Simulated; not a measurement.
ZrIr:
```
CELL_PARAMETERS angstrom
      0.00000     2.68140     2.68140
      2.68140     0.00000     2.68140
      2.68140     2.68140     0.00000
ATOMIC_POSITIONS crystal
  Ir 0.00000 0.00000 0.00000
  Zr 0.50000 0.50000 0.50000
```

Relaxed with PBEsol. Special points in fractions of this cell's reciprocal vectors: Γ (0.000, 0.000, 0.000); X (0.500, 0.000, 0.500); U (0.625, 0.250, 0.625); K (0.375, 0.375, 0.750); L (0.500, 0.500, 0.500); W (0.500, 0.250, 0.750).

List the band energies nearest the Fermi level at these points for PBEsol (plane waves, PAW).

In eV from the Fermi level; about four levels below and three above (degenerate sets whole), none deeper than 8.9 eV; points with the same levels are listed once.

```
k                          below                above
-  -----------------------------  -------------------
Γ  -4.22 -4.22 -3.81 -3.81 -3.81       4.07 4.07 4.07
X        -3.49 -2.90 -1.13 -1.13       0.00 3.29 3.29
U        -3.15 -2.77 -2.45 -1.47       0.93 1.91 2.38
L  -2.27 -2.27 -1.42 -1.42 -0.37  0.01 0.01 2.62 2.62
W        -3.56 -3.32 -1.79 -1.12       0.57 1.85 1.85
```

Space group Fm-3m (rock salt). The start of the workflow was typed in or built on a structure type; neither database checked (COD, Materials Project) lists it. COD files the formula under space group No. 221, so this cell is another polymorph or a model. Its standing as an ambient phase is unchecked. Symmetry was held in the PBEsol relaxation; of distortions, only those at the zone centre were tested. No spin polarisation was allowed. Scalar-relativistic: spin–orbit coupling is off unless named, which matters more the heavier the elements.

Potentials: the earlier of the program's two PAW sets. The files were generated under PBE; for other functionals the program regenerates the frozen cores, and for LDA and PBEsol the local potential too.
